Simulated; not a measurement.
Does relaxation matter for the field gradients of SiC with Pb replacing Si?

Start: a supercell of SiC (wurtzite type, P6_3mc) built from an entry of the Crystallography Open Database (COD), with all atoms left at the host's positions.

```
Pb Si C
1.0
     6.15200    0.00000    0.00000
    -4.61400    7.99168    0.00000
     0.00000    0.00000   10.09600
Pb Si C
1 23 24
Direct
  0.16667 0.22222 0.00000
  0.16667 0.22222 0.50000
  0.16667 0.55556 0.00000
  0.16667 0.55556 0.50000
  0.16667 0.88889 0.00000
  0.16667 0.88889 0.50000
  0.66667 0.22222 0.00000
  0.66667 0.22222 0.50000
  0.66667 0.55556 0.00000
  0.66667 0.55556 0.50000
  0.66667 0.88889 0.00000
  0.66667 0.88889 0.50000
  0.33333 0.11111 0.25000
  0.33333 0.11111 0.75000
  0.33333 0.44444 0.25000
  0.33333 0.44444 0.75000
  0.33333 0.77778 0.25000
  0.33333 0.77778 0.75000
  0.83333 0.11111 0.25000
  0.83333 0.11111 0.75000
  0.83333 0.44444 0.25000
  0.83333 0.44444 0.75000
  0.83333 0.77778 0.25000
  0.83333 0.77778 0.75000
  0.16667 0.22222 0.19250
  0.16667 0.22222 0.69250
  0.16667 0.55556 0.19250
  0.16667 0.55556 0.69250
  0.16667 0.88889 0.19250
  0.16667 0.88889 0.69250
  0.66667 0.22222 0.19250
  0.66667 0.22222 0.69250
  0.66667 0.55556 0.19250
  0.66667 0.55556 0.69250
  0.66667 0.88889 0.19250
  0.66667 0.88889 0.69250
  0.33333 0.11111 0.44250
  0.33333 0.11111 0.94250
  0.33333 0.44444 0.44250
  0.33333 0.44444 0.94250
  0.33333 0.77778 0.44250
  0.33333 0.77778 0.94250
  0.83333 0.11111 0.44250
  0.83333 0.11111 0.94250
  0.83333 0.44444 0.44250
  0.83333 0.44444 0.94250
  0.83333 0.77778 0.44250
  0.83333 0.77778 0.94250
```

Atom numbers follow the list; atoms alike are taken as one site, whose name carries the number of the first.

Computed with an electronic-structure code: DFT, PBE, plane waves and PAW, scalar-relativistic, 420 eV cutoff, Γ-centred 4×3×2 k-points, Fermi–Dirac smearing 0.01 eV, cell charge -2.

The largest force at the start is 9.7 eV/Å. Relaxing the ions at fixed cell moves them by 0.312 Å at most (atom 25, C) and 0.095 Å rms.

```
site  atom  moved (Å)                   first shell before                    first shell after  V_zz before (10²¹ V/m²)  η before
  Pb     1      0.079                   4 C at 1.87–1.94 Å                   4 C at 2.15–2.18 Å                     22.2      0.05
 Si4     4      0.028                   4 C at 1.87–1.94 Å                   4 C at 1.87–1.89 Å                     1.71      0.05
 Si6     6      0.029                   4 C at 1.87–1.94 Å                   4 C at 1.87–1.88 Å                     1.70      0.06
 Si8     8      0.033                   4 C at 1.87–1.94 Å                   4 C at 1.86–1.89 Å                     1.68      0.06
Si10    10      0.032                   4 C at 1.87–1.94 Å                   4 C at 1.87–1.89 Å                     1.72      0.07
Si12    12      0.034                   4 C at 1.87–1.94 Å                   4 C at 1.87–1.88 Å                     1.70      0.06
Si13    13      0.106                   4 C at 1.87–1.94 Å                   4 C at 1.84–1.90 Å                     1.52      0.08
Si14    14      0.044                   4 C at 1.87–1.94 Å                   4 C at 1.84–1.90 Å                     1.65      0.16
Si15    15      0.109                   4 C at 1.87–1.94 Å                   4 C at 1.84–1.90 Å                     1.55      0.15
Si16    16      0.053                   4 C at 1.87–1.94 Å                   4 C at 1.85–1.91 Å                     1.70      0.10
Si19    19      0.104                   4 C at 1.87–1.94 Å                   4 C at 1.85–1.89 Å                     1.51      0.26
Si20    20      0.050                   4 C at 1.87–1.94 Å                   4 C at 1.84–1.91 Å                     1.68      0.03
 C25    25      0.312       3 Si at 1.87 Å, 1 Pb at 1.94 Å  3 Si at 1.84–1.85 Å, 1 Pb at 2.18 Å                     0.25      0.11
 C40    40      0.303  1 Pb at 1.87 Å, 3 Si at 1.87–1.94 Å  3 Si at 1.84–1.85 Å, 1 Pb at 2.18 Å                     0.30      0.84
 C44    44      0.272  3 Si at 1.87–1.94 Å, 1 Pb at 1.87 Å  3 Si at 1.83–1.84 Å, 1 Pb at 2.16 Å                     0.33      0.87
 C46    46      0.035                  4 Si at 1.87–1.94 Å                  4 Si at 1.89–1.90 Å                    -0.15      0.88
```

Task: How do the gradients change?

Result: 

```
site  atom  V_zz after  η after  change of V_zz
  Pb     1        6.21     0.49          -16.00
 Si4     4        0.19     0.47               –
 Si6     6        0.27     0.41               –
 Si8     8       -0.36     0.15           -2.04
Si10    10        0.20     0.62               –
Si12    12       -0.14     0.84           -1.84
Si13    13        0.96     0.51               –
Si14    14        0.57     0.54               –
Si15    15        0.94     0.78               –
Si16    16        0.60     0.34               –
Si19    19        1.00     0.73               –
Si20    20        0.55     0.79               –
 C25    25        1.23     0.04           +0.98
 C40    40        1.23     0.17           +0.93
 C44    44        1.31     0.42           +0.98
 C46    46       -0.20     0.11           -0.05
```

The largest change of V_zz along a kept axis is on Pb, from 22.2 to 6.21. Small gradients that grow severalfold: C44 (0.33 to 1.31), C40 (0.30 to 1.23), C25 (0.25 to 1.23), C38 (0.34 to 1.34). In per cent, |V_zz| changes by -72 on Pb (all sites that start above 2). Where |V_zz| stays above 0.1 and the axes keep their order, η moves most on Si12, from 0.06 to 0.84. On Si7, Si11, Si17 (not in the table) V_xx and V_yy change places (or their axes turn by over 50°), so the two values of η hide a larger change. V_zz changes sign on Si12 (axis turned by 22°), Si8 (axis turned by 13°), Si17 (axis turned by 29°) (not all in the table). On Si10, Si4, Si6, Si16, Si20, Si14, Si15, Si13 and 16 more sites (not all in the table) the largest principal value lies along another axis in the second run, so the two V_zz can't be compared directly. The table leaves out 32 of the 48 sites, with |V_zz| up to 1.96; their tensors move by 1.67 at most along any direction. The statements above cover all sites. The host's own positions weren't relaxed first, so part of the change far from the defect can be the host's relaxation.

The run isn't spin-polarised, and a state with spin may lie lower. The defect repeats with the cell of 48 atoms, so it feels its images: sites between two images don't show the values beside a lone defect, and zeros or small values of η there can come from the images' arrangement. C and Si carry a gradient in the pure host already, so the values there aren't the defect's effect alone. A uniform background compensates the cell's charge. The defect cell has no gap above 0.1 eV on its mesh, so the values can hang on the smearing and the k-mesh. Spin–orbit coupling is left out, which by the program's warning shifts gradients at and beside heavy atoms such as Pb by some per cent, and by up to a factor of two.
Before: Forces reach 0.9 eV/Å even beyond 5.5 Å from the defect, so the host's positions may themselves be off equilibrium. The cell keeps the host's lattice, where the PBE pressure is 9 GPa (in a charged cell this depends on the convention for the mean potential). The neighbours have not yet relaxed around the defect (largest force 9.7 eV/Å), so the values at and beside it are those of a strained start, not of the defect in a real crystal.
After: The cell keeps the host's lattice, where the PBE pressure is 6 GPa (in a charged cell this depends on the convention for the mean potential).

Cost: of two timed runs behind this (inputs of 48 atoms), the shorter took 3.8 min of wall time and the longer 19 min, on one thread of Arm Neoverse V1. Launch command: `dft run input.yaml --threads 1 --pin off --max-ram 3072MiB --backend cpu --events-out ev --progress --plain --runs-dir out`. The machines were shared, so the times are rough. The program was a development build.
